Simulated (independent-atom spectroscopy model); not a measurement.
ThH₂: photoelectron survey

Material: ThH₂, density 9.192 g/cm³ (from a cell in the Crystallography Open Database). Simulated without chemical shifts from Dirac-Slater cross sections, dipole angular factors and TPP-2M paths; analyser transmission is flat. The TPP-2M gap parameter is set to 0, which shortens the paths if the solid is an insulator. Listed are full shells bound by more than 14 eV, with kinetic energy above 150 eV and area above 1 % of the strongest (a doublet is listed only if both partners pass the cuts on binding and kinetic energy, and then whole if its stronger partner passes 1 %); Auger lines and the 2s levels of N, O and F are left out, and shallow levels are bands in real solids.

Conditions: photon energy 1486.7 eV, 90° between source and analyser.

Peaks as binding energy (eV) (assignment, relative intensity): 16.6 (Th 6p3/2, 2.1), 24.5 (Th 6p1/2, 0.75), 85.4 (Th 5d5/2, 16.8), 92.5 (Th 5d3/2, 11.1), 182.0 (Th 5p3/2, 10.5), 229.0 (Th 5p1/2, 3.3), 290.0 (Th 5s, 3.6), 333.1 (Th 4f7/2, 100.0), 342.4 (Th 4f5/2, 77.7), 675.2 (Th 4d5/2, 54.5), 712.1 (Th 4d3/2, 33.0), 966.4 (Th 4p3/2, 18.2), 1168.0 (Th 4p1/2, 3.0), 1330.0 (Th 4s, 2.6).

No peak is listed for H: its lines are not excited, lie outside the range or fall under the cut.
